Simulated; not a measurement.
**Why doesn't this Ti2O calculation finish?**

Ti2O is taken in the coordinates of a database entry, unrelaxed (space group P-3m1), 3 atoms in the cell. Forces or pressure are large there, so the entry is far from the computed equilibrium and may be faulty or of a sample under other conditions. Source: COD entry 1532773; it may be a high-temperature, high-pressure or metastable form.

The calculation used an electronic-structure code, DFT, PBE, PAW, plane waves, scalar-relativistic.

```yaml
crystal:
  lattice:
    - [2.91939802, 0.0, 0.0]
    - [-1.45969901, 2.52827285, 0.0]
    - [0.0, 0.0, 4.713]
  atoms:
    - { symbol: Ti, position: [0.66666667, 0.33333333, 0.27874], spin: 1.0 }
    - { symbol: Ti, position: [0.33333333, 0.66666667, 0.72126], spin: 1.0 }
    - { symbol: O, position: [0.0, 0.0, 0.0] }
magnetization:
  spin_polarized: true
hamiltonian:
  xc: pbe
  pseudopotentials: { kind: paw }
basis:
  ecutwfc: 420
kpoints:
  mp_grid: { grid: [8, 8, 4] }
scf:
  occupations: { method: fermi_dirac, width: 0.05 }
  lower_state_search: "off"
  algorithm: density_mixing
  max_iter: 60
  mixing: { algorithm: anderson, ndim: 1, beta: 0.1, preconditioner: none }
output:
  forces: true
  stress: true
```

The starting density is a sum of atomic densities.

A semilocal functional without U tends to delocalise d and f electrons, and can give a metal where the real compound is an insulator. Only one magnetic start was run, with no search, so the state need not be the lowest.

Launched as:
```sh
dft run input.yaml --threads 2 --pin off --max-ram 5120MiB --backend cpu --events-out ev --progress --plain --runs-dir out
```

Wall time and machine: 3.7 s on 2 threads of Intel(R) Xeon(R) Platinum 8488C (Sapphire Rapids), on a shared host, peak memory 0.4 GiB.

```json
{"iteration": "1", "Harris–Foulkes energy + 5575 (eV)": "0.9764", "largest residual (eV)": "2.73e+01", "M (μB)": "0.28", "absolute moment (μB)": "0.49"}
{"iteration": "2", "Harris–Foulkes energy + 5575 (eV)": "4.4297", "largest residual (eV)": "5.60e+00", "M (μB)": "0.24", "absolute moment (μB)": "0.36"}
{"iteration": "3", "Harris–Foulkes energy + 5575 (eV)": "5.1367", "largest residual (eV)": "2.18e+00", "M (μB)": "0.22", "absolute moment (μB)": "0.32"}
{"iteration": "4", "Harris–Foulkes energy + 5575 (eV)": "5.3761", "largest residual (eV)": "1.07e+00", "M (μB)": "0.21", "absolute moment (μB)": "0.30"}
{"iteration": "5", "Harris–Foulkes energy + 5575 (eV)": "5.4694", "largest residual (eV)": "6.03e-01", "M (μB)": "0.20", "absolute moment (μB)": "0.28"}
{"iteration": "6", "Harris–Foulkes energy + 5575 (eV)": "5.5051", "largest residual (eV)": "4.31e-01", "M (μB)": "0.19", "absolute moment (μB)": "0.26"}
{"iteration": "12", "Harris–Foulkes energy + 5575 (eV)": "5.4839", "largest residual (eV)": "1.45e-01", "M (μB)": "0.14", "absolute moment (μB)": "0.18"}
{"iteration": "17", "Harris–Foulkes energy + 5575 (eV)": "5.4522", "largest residual (eV)": "4.77e-02", "M (μB)": "0.09", "absolute moment (μB)": "0.13"}
{"iteration": "22", "Harris–Foulkes energy + 5575 (eV)": "5.4391", "largest residual (eV)": "1.58e-02", "M (μB)": "0.06", "absolute moment (μB)": "0.09"}
{"iteration": "28", "Harris–Foulkes energy + 5575 (eV)": "5.4333", "largest residual (eV)": "4.20e-03", "M (μB)": "0.04", "absolute moment (μB)": "0.05"}
{"iteration": "33", "Harris–Foulkes energy + 5575 (eV)": "5.4315", "largest residual (eV)": "1.39e-03", "M (μB)": "0.02", "absolute moment (μB)": "0.04"}
{"iteration": "39", "Harris–Foulkes energy + 5575 (eV)": "5.4306", "largest residual (eV)": "3.70e-04", "M (μB)": "0.01", "absolute moment (μB)": "0.02"}
{"iteration": "44", "Harris–Foulkes energy + 5575 (eV)": "5.4303", "largest residual (eV)": "1.23e-04", "M (μB)": "0.01", "absolute moment (μB)": "0.01"}
{"iteration": "49", "Harris–Foulkes energy + 5575 (eV)": "5.4302", "largest residual (eV)": "4.08e-05", "M (μB)": "0.01", "absolute moment (μB)": "0.01"}
{"iteration": "55", "Harris–Foulkes energy + 5575 (eV)": "5.4301", "largest residual (eV)": "1.08e-05", "M (μB)": "0.00", "absolute moment (μB)": "0.01"}
{"iteration": "56", "Harris–Foulkes energy + 5575 (eV)": "5.4301", "largest residual (eV)": "8.69e-06", "M (μB)": "0.00", "absolute moment (μB)": "0.01"}
{"iteration": "57", "Harris–Foulkes energy + 5575 (eV)": "5.4301", "largest residual (eV)": "6.97e-06", "M (μB)": "0.00", "absolute moment (μB)": "0.01"}
{"iteration": "58", "Harris–Foulkes energy + 5575 (eV)": "5.4301", "largest residual (eV)": "5.58e-06", "M (μB)": "0.00", "absolute moment (μB)": "0.00"}
{"iteration": "59", "Harris–Foulkes energy + 5575 (eV)": "5.4301", "largest residual (eV)": "4.47e-06", "M (μB)": "0.00", "absolute moment (μB)": "0.00"}
{"iteration": "60", "Harris–Foulkes energy + 5575 (eV)": "5.4301", "largest residual (eV)": "3.58e-06", "M (μB)": "0.00", "absolute moment (μB)": "0.00"}
```

The run ends with: did not converge after 60 iterations: onsite_residual = 2.47e-5 (threshold 1.00e-7), under the density mixer `anderson` [...]

**Question.** Diagnose the failure and say what to change.

**Answer.** The residual is still falling at the end, but too slowly: by 6.9 decades in 60 iterations (from 2.7e+01 to 3.6e-06 eV); the run has run out of iterations. The setting at fault is “linear mixing, β 0.1, no preconditioner”: with the default settings (MSR1 mixing, preconditioner none) the same cell converges in 17 iterations, non-magnetic, no gap on the k-mesh. With simple mixing and a small β each step removes only a small part of the error. Changes that cure it: iteration limit raised to 200 (93 iterations). No help: Kerker preconditioner added (still too slow, last residual 2e-02 eV); β raised to 0.5 (cycles, last residual 5e+02 eV).
